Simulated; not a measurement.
A starting guess for HfTiO₄:

```yaml
crystal:
  lattice:
    - [4.75250, 0.00000, 0.00000]
    - [0.00000, 11.98620, 0.00000]
    - [0.00000, 0.00000, 5.05520]
  atoms:
    - { symbol: Hf, position: [0.50000, 0.33183, 0.75000] }
    - { symbol: Hf, position: [0.50000, 0.66817, 0.25000] }
    - { symbol: Hf, position: [0.00000, 0.16817, 0.25000] }
    - { symbol: Hf, position: [0.00000, 0.83183, 0.75000] }
    - { symbol: Ti, position: [0.50000, 0.06485, 0.75000], spin: 1.0 }
    - { symbol: Ti, position: [0.50000, 0.93515, 0.25000], spin: 1.0 }
    - { symbol: Ti, position: [0.00000, 0.43515, 0.25000], spin: 1.0 }
    - { symbol: Ti, position: [0.00000, 0.56485, 0.75000], spin: 1.0 }
    - { symbol: O, position: [0.73244, 0.05720, 0.42325] }
    - { symbol: O, position: [0.26756, 0.94280, 0.57675] }
    - { symbol: O, position: [0.76756, 0.44280, 0.92325] }
    - { symbol: O, position: [0.23244, 0.55720, 0.07675] }
    - { symbol: O, position: [0.23244, 0.44280, 0.57675] }
    - { symbol: O, position: [0.76756, 0.55720, 0.42325] }
    - { symbol: O, position: [0.26756, 0.05720, 0.07675] }
    - { symbol: O, position: [0.73244, 0.94280, 0.92325] }
    - { symbol: O, position: [0.77425, 0.68698, 0.91866] }
    - { symbol: O, position: [0.22575, 0.31302, 0.08134] }
    - { symbol: O, position: [0.72575, 0.81302, 0.41866] }
    - { symbol: O, position: [0.27425, 0.18698, 0.58134] }
    - { symbol: O, position: [0.27425, 0.81302, 0.08134] }
    - { symbol: O, position: [0.72575, 0.18698, 0.91866] }
    - { symbol: O, position: [0.22575, 0.68698, 0.58134] }
    - { symbol: O, position: [0.77425, 0.31302, 0.41866] }
```

**Question.** What pressure and largest force component does PBE in a plane-wave PAW code find here?

**Answer.** -7.2 GPa and 1.77 eV/Å.

**Question.** Cell and atoms are relaxed under the start's symmetry. What changes?

**Answer.** The volume shrinks by 3.4 % and the energy changes by -31 meV/atom; space group Pbcn. Structure at the end of this first relaxation, on a coarse k-mesh:
```yaml
crystal:
  lattice:
    - [4.71164, 0.00000, 0.00000]
    - [0.00000, 11.86898, 0.00000]
    - [0.00000, 0.00000, 4.97227]
  atoms:
    - { symbol: Hf, position: [0.50000, 0.33173, 0.75000] }
    - { symbol: Hf, position: [0.50000, 0.66827, 0.25000] }
    - { symbol: Hf, position: [0.00000, 0.16827, 0.25000] }
    - { symbol: Hf, position: [0.00000, 0.83173, 0.75000] }
    - { symbol: Ti, position: [0.50000, 0.07134, 0.75000] }
    - { symbol: Ti, position: [0.50000, 0.92866, 0.25000] }
    - { symbol: Ti, position: [0.00000, 0.42866, 0.25000] }
    - { symbol: Ti, position: [0.00000, 0.57134, 0.75000] }
    - { symbol: O, position: [0.73135, 0.05378, 0.42649] }
    - { symbol: O, position: [0.26865, 0.94622, 0.57351] }
    - { symbol: O, position: [0.76865, 0.44622, 0.92649] }
    - { symbol: O, position: [0.23135, 0.55378, 0.07351] }
    - { symbol: O, position: [0.23135, 0.44622, 0.57351] }
    - { symbol: O, position: [0.76865, 0.55378, 0.42649] }
    - { symbol: O, position: [0.26865, 0.05378, 0.07351] }
    - { symbol: O, position: [0.73135, 0.94622, 0.92649] }
    - { symbol: O, position: [0.77986, 0.68770, 0.91635] }
    - { symbol: O, position: [0.22014, 0.31230, 0.08365] }
    - { symbol: O, position: [0.72014, 0.81230, 0.41635] }
    - { symbol: O, position: [0.27986, 0.18770, 0.58365] }
    - { symbol: O, position: [0.27986, 0.81230, 0.08365] }
    - { symbol: O, position: [0.72014, 0.18770, 0.91635] }
    - { symbol: O, position: [0.22014, 0.68770, 0.58365] }
    - { symbol: O, position: [0.77986, 0.31230, 0.41635] }
```

The start of the workflow was typed in or built on a structure type; neither database checked (COD, Materials Project) lists it. Whether it is the stable phase at ambient conditions was not checked. Symmetry was held in the PBE relaxation; its stability against distortions is not shown here. The workflow began spin-polarised and lost its moments. Spin–orbit coupling is left out wherever it is not named.

Potentials: the later of the program's two PAW sets.
